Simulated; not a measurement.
Relaxed-ion elastic tensor of TaRu (L1₀ or tetragonal B2, P4/mmm) in GPa (Voigt order), the unnamed program at the PBE level (PAW); density 14.64 g/cm³, 15.99 Å³ per atom.

```
 377   185   201   0.0   0.0   0.0
 185   377   201   0.0   0.0   0.0
 201   201   346   0.0   0.0   0.0
 0.0   0.0   0.0  66.5   0.0   0.0
 0.0   0.0   0.0   0.0  66.5   0.0
 0.0   0.0   0.0   0.0   0.0  65.8
```

Question: Is the crystal mechanically stable?

Answer: Yes: the smallest eigenvalue of C is 65.8 GPa.

Question: Work out the Voigt, Reuss and Hill averages.

Answer: K_V = 253, K_R = 253, K_H = 253; G_V = 74.0, G_R = 72.5, G_H = 73.3 GPa.

Question: Give Young's modulus, Poisson's ratio, Pugh's ratio and the universal anisotropy index.

Answer: E = 9KG/(3K + G) = 200 GPa; ν = 0.37; K/G = 3.45 (ductile by the Pugh limit of 1.75); A_U = 5G_V/G_R + K_V/K_R − 6 = 0.11.

Question: Estimate the sound speeds and the Debye temperature.

Answer: v_l = √((K + 4G/3)/ρ) = 4890 m/s, v_t = √(G/ρ) = 2240 m/s, mean 2520 m/s; Θ = (h/k)(3n/4πV)^(1/3) v_m = 298 K.

Question: Solve the Christoffel equation for the three sound speeds along x, y, z.

Answer: Eigenvalues of C_ijkl n_j n_l equal ρv². In km/s, slowest first: x 2.12, 2.13, 5.08; y 2.12, 2.13, 5.08; z 2.13, 2.13, 4.86.

Question: How much does each axis shrink under pressure?

Answer: Linear compressibilities β_i = Σ_j S_ij (j = 1 to 3): x 1.3, y 1.3, z 1.4 per TPa.

The first step of the workflow began from a Materials Project structure, measured or hypothetical; the Crystallography Open Database files this formula in space group No. 123, but the cells were not matched. Whether it is the stable phase at ambient conditions was not checked. The PBE relaxation kept the symmetry of its start; of distortions, only those at the zone centre were tested. The run is not spin-polarised. As this level gives no gap, shear constants depend on the k-mesh and smearing (Fermi–Dirac, 0.1 eV here). Scalar-relativistic: spin–orbit coupling is off unless named, which matters more the heavier the elements.

Potentials: the later of the program's two PAW sets.
